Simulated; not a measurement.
AlN (rock salt), relaxed with r²SCAN+D4 (plane waves, PAW): a = 4.0260 Å, b = 4.0260 Å, c = 4.0260 Å, α = 90.00°, β = 90.00°, γ = 90.00°.

| Property | Result |
|---|---|
| gap (eV) | 5.61 |
| ΔH_f (eV/atom) | -1.52 |
| B₀ by P(V) fit (GPa) | 281 |
| K_Hill (GPa) | 281 |
| G_Hill (GPa) | 246 |
| electron conductivity mass (mₑ) | 0.39 |
| Θ_D (K) | 1250 |

Problem. The same phase is relaxed and computed with LDA in the same code. What are the cell and these values now?

Solution. a = b = c = 4.011 Å, α = β = γ = 90.00°.

gap (eV): 4.71
ΔH_f (eV/atom): -1.57
B₀ by P(V) fit (GPa): 277
K_Hill (GPa): 277
G_Hill (GPa): 241
electron conductivity mass (mₑ): 0.40
Θ_D (K): 1230

Not the usual ambient phase: AlN, rock salt. All cells were relaxed under the symmetry of their starts (and spin orders); stability against distortions was not tested throughout.

Potentials: the later of the program's two PAW sets.

The program is a plane-wave DFT code.

Formation energies count from the lowest solids of the elements computed at the same level, not from gases.
